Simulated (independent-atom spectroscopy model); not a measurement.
# LiCo₂S₄: X-ray fluorescence

Material: LiCo₂S₄, density 3.783 g/cm³ (from a DFT-relaxed cell). Calculated with the Sherman equation for a thick sample under monochromatic light: primary fluorescence only, ideal detector. Only a fixed set of main lines is modelled (Kα, Kβ; from Sc Lℓ, Lη, Lα, Lβ1-4,6,15, Lγ1-3; from Gd Mα and Mβ, which are rough), and Siegbahn partners within 80 eV are merged at their weighted mean. Lines under 1 keV or 0.3 % are left out.

Conditions: 15 keV photons, incidence 30°, take-off 60° from the surface.

| energy (keV) | assignment | relative intensity | depth (μm) |
| --- | --- | --- | --- |
| 2.307 | S Kα1,2 | 1.3 | 3.0 |
| 6.925 | Co Kα1,2 | 100.0 | 14 |
| 7.649 | Co Kβ1,3 | 15.9 | 16 |

The depth is the 1/e sampling depth of each line in this geometry.

No peak is listed for Li: its lines are not excited, lie outside the range or fall under the cut.
